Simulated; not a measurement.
Relaxed VO2 (rutile):

```xyz
6
Lattice="4.5836 0.0000 0.0000 0.0000 4.5836 0.0000 0.0000 0.0000 2.8386" Properties=species:S:1:pos:R:3 pbc="T T T"
V      0.0000     0.0000     0.0000
V      2.2918     2.2918     1.4193
O      1.3752     1.3752     0.0000
O      3.6670     0.9166     1.4193
O      0.9166     3.6670     1.4193
O      3.2084     3.2084     0.0000
```

In each cell atom 5 (O, nearest neighbour V at 1.922 Å; its periodic images, 2.8 Å or more away, move with it) moves by s·(0.577, 0.577, 0.577) (along Cartesian [111]), the rest being held.

All values below come from PBE (plane waves to 420 eV, PAW, scalar-relativistic). k mesh 8×8×13 (Γ-centred), Fermi-Dirac smearing 0.05 eV. Energies are smeared free energies. With partly filled bands, energies and forces of such displacements shift with the k mesh and the smearing. Relaxed VO2 ends ferromagnetic. This is a high-temperature form of VO2. VO2 is run spin-polarised and with no Hubbard U. VO2 was relaxed with its symmetry unable to fall. Other magnetic orders were not checked, so this need not be the ground state. ΔE is measured from the undisplaced structure. The last digit holds for this mesh only.

```csv
s (Å),ΔE (meV/cell)
-0.580,1042.1
-0.464,663.5
-0.348,369.1
-0.232,withheld
-0.116,39.5
0.000,0.0
0.116,39.5
0.232,withheld
0.348,369.1
0.464,663.5
0.580,1042.1
```

Fit an even polynomial form (powers 2, 4, 6) to the given rows and predict ΔE at s = 0.232.

Least squares on the 9 given rows: ΔE = (2968)·s² + (786.9)·s⁴ + (-1195)·s⁶, in meV/cell with s in Å; root-mean-square residual 0.30 meV/cell. At 0.232 the fit gives 161.8 meV/cell; the calculation gives 161.2 meV/cell, so the interpolation is off by 0.6 (+0.4 %). The quadratic term alone would give 159.7 meV/cell.

(A displaced cell: forces are minus the slopes of the energy, force constants its curvatures, and phonons follow from these.)
